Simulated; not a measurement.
KNbO3 in space group P4mm (No. 99; Nb on 1b, K on 1a, O on 1b, O on 2c), PBEsol (plane waves, PAW). The conduction-band minimum lies at Γ, with 1 equivalent valley. Second derivatives d²E/dk² of the lowest band at one valley (eV·Å²), along Cartesian directions:

```tsv
direction	d²E/dk²
[100]	28.69
[010]	28.69
[001]	0.8684
[110]	28.68
[101]	14.79
[011]	14.79
```

Q: Find the principal effective masses, the density-of-states mass and the conductivity mass.

A: Off-diagonal terms follow from H_xy = H[110] − (H_xx + H_yy)/2, and m*/mₑ = 7.620 eV·Å² over each eigenvalue: 0.27, 0.27, 8.8. One valley's DOS mass (m₁m₂m₃)^(1/3) = 0.85, conductivity mass 3/(Σ 1/mᵢ) = 0.39 mₑ.

Q: What effective density of states Nc follows at 300 K for parabolic valleys?

A: Nc = 2.509e19 × 1 × (0.85)^(3/2) ≈ 2.0e19 cm⁻³.

This is a known high-temperature phase of the composition, computed here at zero pressure and temperature. The PBEsol relaxation kept the symmetry of its start; its stability against distortions is not shown here. No spin polarisation was allowed. Spin–orbit coupling is left out wherever it is not named.

Potentials: the later of the program's two PAW sets.

Edges and masses are those of Kohn–Sham bands, whose gap is no quasiparticle gap.
